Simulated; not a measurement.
AgF2:
```xyz
12
Lattice="5.1293 0.0000 0.0000 0.0000 5.6119 0.0000 0.0000 0.0000 5.7379" Properties=species:S:1:pos:R:3 pbc="T T T"
Ag     2.5647     0.0000     2.8689
Ag     2.5647     2.8059     0.0000
Ag     0.0000     2.8059     2.8689
Ag     0.0000     0.0000     0.0000
F      3.5119     1.7068     3.6188
F      1.6174     3.9051     2.1191
F      1.6174     4.5127     4.9881
F      3.5119     1.0991     0.7498
F      0.9472     1.0991     2.1191
F      4.1821     4.5127     3.6188
F      4.1821     3.9051     0.7498
F      0.9472     1.7068     4.9881
```
The run is spin-polarised; directions of the spins, atom by atom: ↓ ↓ ↑ ↑ 0 0 0 0 0 0 0 0.

Relaxed with r²SCAN+D4.

Problem. Map the valence electron density (e/Å³), cut off at 3 on the plane through (0.500, 0.000, 0.500) spanned by u = [1, 1, 0] and v = [1, 0, 1] in lattice vectors, from plane-wave PAW r²SCAN+D4.

Solution. x is the fraction of u, y of v (the angle between them is 63°; rows are the nearest grid lines); atoms in the plane: Ag at (0.00, 0.00), Ag at (0.50, 0.50), Ag at (0.50, 0.00), Ag at (0.00, 0.50), F at (0.69, 0.63), F at (0.31, 0.37).
```
|@@@@+.  ....  .*@@@@@@@*.  ....  .+@@@@|
|@@@@@-.        .=@@@@@@@-. ..::.. .=@@@|
|@@@@%-.         .=@@@@@%-.  ..:..  .=@@|
|.:--:.             .:--:.             .|
|                                       |
|                                       |
|                      .:::..           |
|                      :*@@@@=.         |
|               ...    :*@@@@@=.    ..  |
|*-.          .:=#@@*:..-%@@@@@=..:=%@@*|
|@@@=.        .-@@@@@@@-..-*@@#-:.-@@@@@|
|@@@@-.        :@@@@@@@@:..:---:..:%@@@@|
|@@@@%:..:---:..:@@@@@@@@:        .-@@@@|
|@@@@@-.:-#@@*-..-@@@@@@@-.        .=@@@|
|*@@%=:..=@@@@@%-..:*@@#=:.          .-*|
|  ..    .=@@@@@*:    ...               |
|         .=@@@@*:                      |
|           ..:::.                      |
|                                       |
|                                       |
|.             .:--:.             .:--:.|
|@@=.  ..:..  .-%@@@@@=.         .-%@@@@|
|@@@=. ..::.. .-@@@@@@@=.        .-@@@@@|
|@@@@+.  ....  .*@@@@@@@*.  ....  .+@@@@|
```
Scale: ten equal steps from 0.033 (start of ' ') to 3.00 (end of '@'), in the order ' .:-=+*#%@'; x runs from 0.000 to 1.00, y from 0.000 (bottom) to 1.00 (top).

The density is the valence pseudo-density with augmentation charge, so density and ELF within about 1 Å of a nucleus are not all-electron values.

Space group Pbca. The first step of the workflow began from a Materials Project structure, measured or hypothetical; the Crystallography Open Database files this formula in space group No. 61, but the cells were not matched. Its standing as an ambient phase is unchecked. The cell was relaxed with r²SCAN+D4 under the symmetry of its start, as lowered by the spin order; whether a distortion lowers the energy is not shown. Spin order of the final state: antiferromagnetic. A run started ferromagnetic also ended in this order, so the two were not compared in energy, and it is not a proven ground state. Other orbital occupations within this spin state were not tried. No Hubbard U is applied.

Potentials: the earlier of the program's two PAW sets. The files were generated under PBE; for other functionals the program regenerates the frozen cores, and for LDA and PBEsol the local potential too.
